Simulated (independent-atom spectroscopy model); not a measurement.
Calculated for a thin film: kinematic factor at the mean atomic weight, Rutherford cross section in the laboratory frame with L'Ecuyer screening, area = atoms × cross section. Energy loss, isotope splitting and nuclear resonances are left out, resolution is ideal, and atoms about as light as the ion give no peak. Conditions: 2 MeV ⁴He ions, scattering angle 170°.

Question: Which composition gives this spectrum?

```tsv
energy (keV)	relative intensity
725	13.6
1194	13.1
1330	31.9
1786	100.0
```

In this model the signal per atom, relative to the largest, is 0.0170 for the peak at 725, 0.0654 for the peak at 1194, 0.106 for the peak at 1330, 1.00 for the peak at 1786.

A. K₂CeP₂O₈
B. K₃CeP₂O₈
C. K₂Ce₂PO₁₀
D. K₂Ce₂P₂O₉

Answer: B. Assignments: 725 O, 1194 P, 1330 K, 1786 Ce. Intensity over signal per atom gives O 13.6/0.0170 ≈ 800, P 13.1/0.0654 ≈ 200, K 31.9/0.106 ≈ 300, Ce 100.0/1.00 ≈ 100, in the ratio 8 : 2 : 3 : 1.
